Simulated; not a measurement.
Input file for the program:

Input:
```yaml
crystal:
  lattice:
    - [4.4999981307, 0.0, 0.0]
    - [-2.2499990653, 3.8971126981, 0.0]
    - [0.0, 0.0, 5.1]
  atoms:
    - { symbol: Sb, position: [0.0, 0.0, 0.0] }
    - { symbol: Cu, position: [0.0, 0.0, 0.5] }
    - { symbol: Cu, position: [0.3333333333, 0.6666666667, 0.0] }
    - { symbol: Cu, position: [0.6666666667, 0.3333333333, 0.0] }
kpoints:
  mp_grid: { grid: [6, 6, 5] }
basis: { xc_grid: 2 }
hamiltonian:
  xc: pbe
  pseudopotentials: { paw: { folder: ./paw }, kind: paw }
scf:
  occupations: { method: gaussian, width: 0.05 }
relax:
  f_tol: 0.02
  max_steps: 150
  cell: {}
output: { eigenvalues: true }
```

Output (shortened):

```
Pseudopotential: Sb, paw, valence charge 15
Pseudopotential: Cu, paw, valence charge 19
Functional definition: PBE
Crystal: 4 atoms, lattice volume = 89.439 Å³
Basis set: ecut = 420 eV, 1787 PW (Γ), exchange–correlation on 64×64×72 points (8 copies of the dense FFT grid, shifted against one another)
Bands: 44, of which v1, the nominal top of the filled ones, is band 36 counted from 1 (35 counted from 0)
Symmetry: 24 space group operations
Space group: P6/mmm (ITA 191), of the structure as read, at distance tolerance 4.5e-5 Å
k-points: 21 of 180
SCF 1 converged in 9 iterations: F = -26358.382479 eV  dr2 = 5.24e-8
relax step   1: F+E_penalty+E_count = -26358.38247932 eV  Δ(F+E_penalty+E_count) = +0.000e0 eV  max|allowed force component| = 6.939e-17 eV/Å  Δτ_max = 0.0000 Å  P = -0.347 GPa  Ω = 89.439 Å³  (9 SCF iters, dr2 threshold 1.00e-7 eV, accepted)
Crystal: 4 atoms, lattice volume = 88.361 Å³
Basis set: ecut = 420 eV, 1727 PW (Γ), exchange–correlation on 64×64×72 points (8 copies of the dense FFT grid, shifted against one another)
SCF 2 converged in 7 iterations: F = -26358.406257 eV  dr2 = 2.46e-7
relax step   2: F+E_penalty+E_count = -26358.40625688 eV  Δ(F+E_penalty+E_count) = -2.378e-2 eV  max|allowed force component| = 7.401e-17 eV/Å  Δτ_max = 0.0000 Å  P = -0.023 GPa  Ω = 88.361 Å³  energy of the carried Pulay correction = +4.793e-4 eV  (7 SCF …
Crystal: 4 atoms, lattice volume = 88.103 Å³
SCF 3 converged in 6 iterations: F = -26358.407990 eV  dr2 = 2.54e-7
relax step   3: F+E_penalty+E_count = -26358.40798953 eV  Δ(F+E_penalty+E_count) = -1.733e-3 eV  max|allowed force component| = 5.089e-17 eV/Å  Δτ_max = 0.0000 Å  P = +0.104 GPa  Ω = 88.103 Å³  energy of the carried Pulay correction = +5.893e-4 eV  (6 SCF …
Crystal: 4 atoms, lattice volume = 88.338 Å³
SCF 4 converged in 6 iterations: F = -26358.407916 eV  dr2 = 1.16e-8
relax step   4: F+E_penalty+E_count = -26358.40791611 eV  Δ(F+E_penalty+E_count) = +7.342e-5 eV  max|allowed force component| = 2.128e-16 eV/Å  Δτ_max = 0.0000 Å  P = -0.054 GPa  Ω = 88.338 Å³  energy of the carried Pulay correction = +4.771e-4 eV  (6 SCF …
Crystal: 4 atoms, lattice volume = 88.257 Å³
SCF 5 converged in 6 iterations: F = -26358.407972 eV  dr2 = 6.85e-10
relax step   5: F+E_penalty+E_count = -26358.40797162 eV  Δ(F+E_penalty+E_count) = -5.551e-5 eV  max|allowed force component| = 1.850e-16 eV/Å  Δτ_max = 0.0000 Å  P =  0.000 GPa  Ω = 88.257 Å³  energy of the carried Pulay correction = +5.162e-4 eV  (6 SCF …
Crystal: 4 atoms, lattice volume = 88.257 Å³
SCF 6 converged in 8 iterations: F = -26358.407409 eV  dr2 = 5.84e-12
relax step   6: F+E_penalty+E_count = -26358.40740925 eV  Δ(F+E_penalty+E_count) = +5.624e-4 eV  max|allowed force component| = 1.434e-16 eV/Å  Δτ_max = 0.0000 Å  P = +0.001 GPa  Ω = 88.257 Å³  stress off target by 1.42e-2 GPa  SCF on the basis re-selected at …
SCF converged after 8 iterations
Free energy (F): -26358.407409 eV
Harris-Foulkes:  -26358.407409 eV  (|F-HF|=1.82e-11)
Internal energy: -26358.406219 eV  (E = F + TS)
E sigma→0 (E₀):  -26358.406814 eV
Entropy (-TS):   -0.001190 eV (-0.298 meV/atom)
Fermi energy:    9.563721 eV
--- Per-component energies (eV) ---
  E_band       = -1685.767608
  E_kinetic    = 946.529020
  E_local      = -19827.330639  (includes V_loc(G=0)·N_el)
  E_nonlocal   = 3088.651653
  E_hartree    = 8540.311093
  E_xc         = -299.386804
  E_vxc        = -349.596977  (∫ρ·V_xc dr)
  E_paw        = -10012.828479  (= ΣΔE_a)
  E_vpaw       = -2624.646042  (= ΣTr[D̂ρ^β])
  E_aug_tail   = 0.003159  (compensation charges beyond the density's cutoff)
  E_ewald      = -8794.355223
  E_smearing   = -0.001190  (= −TS)
  E_closure    =  0.000000  (closes the sum)
  Σ components = -26358.407409   (vs F -26358.407409, Δ=0.00e0)
--- Forces (eV/Å), atoms counted from 1 ---
  atom   1  Sb     0.00000000     0.00000000     0.00000000
  atom   2  Cu     0.00000000     0.00000000     0.00000000
  atom   3  Cu     0.00000000     0.00000000     0.00000000
  atom   4  Cu     0.00000000     0.00000000     0.00000000
  max |Σ_I F_I| component: 3.70e-17 eV/Å
--- Stress (GPa, compression-positive) ---
       -0.005708       0.000000       0.000000
        0.000000      -0.005708       0.000000
        0.000000       0.000000       0.014186
  P = ⅓ Tr σ = 0.0009 GPa (0.009 kbar)
--- Band table (eV; the first three rows and the last of 21) ---
  k-point 0: bands = ["-103.3929", "-103.3877", "-103.0019", "-60.8536", "-60.8536", "-60.8236", "-60.8236", "-60.6734", "-60.6679", "-60.5811", "-60.3211", "-60.3211", "-19.9241", "-19.8943", "-19.8943", "-19.8617", "-19.8617", "-2.1467", "4.7440", "4.7440", …
  k-point 1: bands = ["-103.3929", "-103.3877", "-103.0019", "-60.8536", "-60.8536", "-60.8236", "-60.8236", "-60.6734", "-60.6679", "-60.5812", "-60.3211", "-60.3211", "-19.9215", "-19.8943", "-19.8943", "-19.8616", "-19.8616", "-2.0531", "4.7076", "4.7076", …
  k-point 2: bands = ["-103.3929", "-103.3877", "-103.0018", "-60.8536", "-60.8536", "-60.8236", "-60.8236", "-60.6734", "-60.6679", "-60.5813", "-60.3211", "-60.3211", "-19.9174", "-19.8943", "-19.8943", "-19.8613", "-19.8613", "-1.8845", "3.8284", "4.6523", …
  k-point 20: bands = ["-103.3903", "-103.3903", "-103.0018", "-60.8566", "-60.8386", "-60.8386", "-60.8207", "-60.6706", "-60.6706", "-60.5813", "-60.3211", "-60.3211", "-19.9147", "-19.8947", "-19.8947", "-19.8619", "-19.8619", "-0.8403", "3.8584", …
--- Relaxed structure (5 steps of the walk, 5 accepted, 1 SCFs on fresh bases) ---
  F+E_penalty+E_count = -26358.40740925 eV   max|allowed force component| = 1.434e-16 eV/Å   (the final SCF, on the basis selected at the relaxed cell)
  cell:  # Å, volume = 88.2571 Å³
    - [4.5288001366002755, -2.9052347450524935e-11, 0.0]
    - [-2.264400068274978, 3.922055966972801, 0.0]
    - [0.0, 0.0, 4.968814819008692]
  atoms:
    - { symbol: Sb, position: [0.0, 0.0, 0.0] }
    - { symbol: Cu, position: [0.0, 0.0, 0.5] }
    - { symbol: Cu, position: [0.33333333333333337, 0.6666666666666667, -5.345529420184391e-51] }
    - { symbol: Cu, position: [0.6666666666666667, 0.3333333333333333, 0.0] }
```

Cost: around 40 core-seconds (rough) on shared cores.

The start of the workflow was typed in or built on a structure type; neither database checked (COD, Materials Project) lists it. Whether it is the stable phase at ambient conditions was not checked. Symmetry was held in the PBE relaxation; whether a distortion lowers the energy is not shown. No spin polarisation was allowed. Its formation energy is positive at this level, so the cell may be metastable or incomplete. Spin–orbit coupling is left out wherever it is not named.

Potentials: the earlier of the program's two PAW sets.

The program is a plane-wave DFT code.
